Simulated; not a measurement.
Ga$_{2}$O$_{3}$:
```
CELL_PARAMETERS angstrom
      6.12775     1.51971     0.00000
     -6.12775     1.51971     0.00000
     -1.38640     0.00000     5.64053
ATOMIC_POSITIONS crystal
  Ga 0.09046 0.90954 0.79465
  Ga 0.90954 0.09046 0.20535
  Ga 0.65879 0.34121 0.31432
  Ga 0.34121 0.65879 0.68568
  O  0.16418 0.83582 0.10909
  O  0.83582 0.16418 0.89091
  O  0.17336 0.82664 0.56356
  O  0.82664 0.17336 0.43644
  O  0.49631 0.50369 0.25627
  O  0.50369 0.49631 0.74373
```

Relaxed with r²SCAN.

Task: Give charges and volumes of the independent atoms from Bader basins, r²SCAN in a plane-wave PAW code.

Result: 

```tsv
atom	Bader charge (e)	Bader volume (Å³)
Ga1	+1.95	8.5
Ga3	+2.02	7.0
O5	-1.32	13.0
O7	-1.33	11.7
O9	-1.32	12.4
```

Space group C2/m. Symmetry was held in the r²SCAN relaxation.

Potentials: the later of the program's two PAW sets.
